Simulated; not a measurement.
TiWC2 and its competing phases

Computed with DFT PBE, scalar-relativistic, plane waves, PAW. Settings: cutoff 420 eV, Γ-centred meshes spaced at most about 0.3 Å⁻¹, and about 0.25 Å⁻¹ or finer for metals (2π included), Gaussian smearing. No spin polarisation.

The zero of energy is the elements' standard structures at the same level; no fitted shifts are applied.

All energies are static (0 K, no zero-point motion). These runs have no spin–orbit coupling, which can matter for W. The reference form of C is held partly by dispersion forces, which this level lacks.

The competitors are the elements and 7 reference phases of this chemical system (from databases or known types: Ti2C, Ti3C2, Ti8C5, TiC, TiW, W2C, WC), relaxed at the same level; other known phases may be missing.

The candidate was reached from: Ti and W ordered on rock salt sites.

```yaml
crystal:
  lattice:
    - [3.07641, 0.00000, 0.00000]
    - [0.00000, 3.07641, 0.00000]
    - [0.00000, 0.00000, 4.32802]
  atoms:
    - { symbol: Ti, position: [0.00000, 0.00000, 0.00000] }
    - { symbol: W, position: [0.50000, 0.50000, 0.50000] }
    - { symbol: C, position: [0.00000, 0.00000, 0.50000] }
    - { symbol: C, position: [0.50000, 0.50000, 0.00000] }
```

The lowest competing mixture at this composition:

| phase | space group | source | share of atoms | ΔE_f (eV/atom) |
| --- | --- | --- | --- | --- |
| TiC | Fm-3m (No. 225) | textbook type | 0.5000 | -0.831 |
| WC | P-6m2 (No. 187) | Materials Project | 0.5000 | -0.145 |

Question: What are the hull's energy here, the candidate's formation energy and its margin?

Answer: The hull lies at -0.488 eV/atom, the weighted sum of the last column. The candidate has -0.410 eV/atom, which is 78 meV/atom above it. The candidate matches no cell in the subsets of the Crystallography Open Database and the Materials Project at hand. Checks: imaginary modes on a 2×2×2 q mesh (to 30i cm⁻¹). So it is a saddle point, neither stable nor metastable.
